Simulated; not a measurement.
Input:

ZrS$_{2}$:
```xyz
3
Lattice="3.6350 0.0000 0.0000 -1.8175 3.1480 0.0000 0.0000 0.0000 5.7196" Properties=species:S:1:pos:R:3 pbc="T T T"
Zr     0.0000     0.0000     0.0000
S      1.8175     1.0493     4.2594
S      0.0000     2.0987     1.4602
```

This is the PBE+D3(BJ)-relaxed structure.

Task: All from DFT-PBE+D3(BJ) with PAW potentials, unless another level is named. Predict the Bader charges.

Result: Zr +2.06, S -1.03 e.

Space group P-3m1 (CdI2 type). Symmetry was held in the PBE+D3(BJ) relaxation. The run is not spin-polarised.

Potentials: the later of the program's two PAW sets.
